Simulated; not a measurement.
Li₂S (anti-fluorite, space group No. 225) at seven volumes, LDA (plane waves, PAW), scaled uniformly. One row is withheld.

```tsv
V (Å³/atom)	P (GPa)
13.086	?
13.517	3.21
13.948	1.48
14.380	-0.01
14.811	-1.29
15.243	-2.40
15.674	-3.36
```

Fit the shown pressures and predict the withheld one.

P = (3/2)B₀(x^(7/2) − x^(5/2))[1 + (3/4)(B′ − 4)(x − 1)] with x = (V₀/V)^(2/3). Least squares on the six rows gives V₀ = 14.377 Å³/atom, B₀ = 46.1 GPa, B′ = 3.93. At V = 13.086, x = 1.0647 and P = 5.22 GPa. The run itself gave 5.22 GPa.

Space group Fm-3m (anti-fluorite). The cell was relaxed with LDA under the symmetry of its start.

Potentials: the later of the program's two PAW sets.
